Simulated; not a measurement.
LaTaO4:
```cif
data_La2O8Ta2
_chemical_formula_sum 'La2 Ta2 O8'
_space_group_name_H-M_alt 'P 1'
_space_group_IT_number 1
_cell_length_a 7.61705
_cell_length_b 7.61705
_cell_length_c 5.64862
_cell_angle_alpha 90.000
_cell_angle_beta 90.000
_cell_angle_gamma 149.925
loop_
_space_group_symop_operation_xyz
  'x, y, z'
loop_
_atom_site_label
_atom_site_type_symbol
_atom_site_fract_x
_atom_site_fract_y
_atom_site_fract_z
_atom_site_occupancy
La1 La 0.82871 0.17129 0.16925 1
La2 La 0.17129 0.82871 0.66925 1
Ta1 Ta 0.58516 0.41484 0.21644 1
Ta2 Ta 0.41484 0.58516 0.71644 1
O1 O 0.91342 0.08658 0.74928 1
O2 O 0.08658 0.91342 0.24928 1
O3 O 0.46934 0.53066 0.05912 1
O4 O 0.53066 0.46934 0.55912 1
O5 O 0.69897 0.30103 0.42297 1
O6 O 0.30103 0.69897 0.92297 1
O7 O 0.66326 0.33674 0.94956 1
O8 O 0.33674 0.66326 0.44956 1
```

Relaxed with the unnamed program at the r²SCAN level (PAW). Indices refer to the conventional cell of Cmc2_1, a = 3.9525 Å, b = 14.7124 Å, c = 5.6486 Å, α = 90.00°, β = 90.00°, γ = 90.00°.

Q: Simulate the powder diffraction pattern (Cu Kα, λ = 1.54184 Å; lines above 1 %) up to 2θ = 90°.

A: Simulated powder pattern, Cu Kα, λ = 1.54184 Å (kinematic, ideal powder, no thermal factors, no anomalous dispersion; the 30 strongest lines at most, above 1 %, up to 2θ = 90°):

| 2θ (°) | d (Å) | I/Imax (%) | hkl |
|---|---|---|---|
| 19.82 | 4.480 | 16 | (021) |
| 23.30 | 3.817 | 24 | (110) |
| 24.20 | 3.678 | 21 | (040) |
| 28.22 | 3.163 | 100 | (111) |
| 28.97 | 3.082 | 89 | (041) |
| 29.02 | 3.077 | 14 | (130) |
| 31.68 | 2.824 | 36 | (002) |
| 33.15 | 2.702 | 35 | (131) |
| 38.13 | 2.360 | 22 | (150) |
| 39.70 | 2.270 | 5.9 | (112) |
| 40.26 | 2.240 | 11 | (042) |
| 43.49 | 2.081 | 19 | (132) |
| 45.92 | 1.976 | 24 | (200) |
| 49.09 | 1.856 | 9.0 | (170) |
| 50.00 | 1.824 | 5.6 | (023) |
| 50.39 | 1.811 | 31 | (152) |
| 52.32 | 1.749 | 18 | (081) |
| 54.33 | 1.689 | 14 | (113) |
| 54.77 | 1.676 | 15 | (043) |
| 55.21 | 1.664 | 30 | (241) |
| 56.86 | 1.619 | 15 | (202) |
| 57.37 | 1.606 | 11 | (133) |
| 59.61 | 1.551 | 9.9 | (172) |
| 62.69 | 1.482 | 6.0 | (242) |
| 63.78 | 1.459 | 12 | (191) |
| 72.12 | 1.310 | 14 | (281) |
| 74.19 | 1.278 | 19 | (243)+(311) |
| 79.01 | 1.212 | 5.6 | (154) |
| 88.34 | 1.106 | 6.6 | (352) |
| 89.49 | 1.095 | 6.0 | (283)+(371) |

The workflow started from a Materials Project entry (that database holds measured and hypothetical structures alike); the Crystallography Open Database files this formula in space group No. 36, but the cells were not matched. Whether it is the stable phase at ambient conditions was not checked. The r²SCAN relaxation kept the symmetry of its start; its stability against distortions is not shown here. The run is not spin-polarised. Spin–orbit coupling is left out wherever it is not named.

Potentials: the later of the program's two PAW sets.
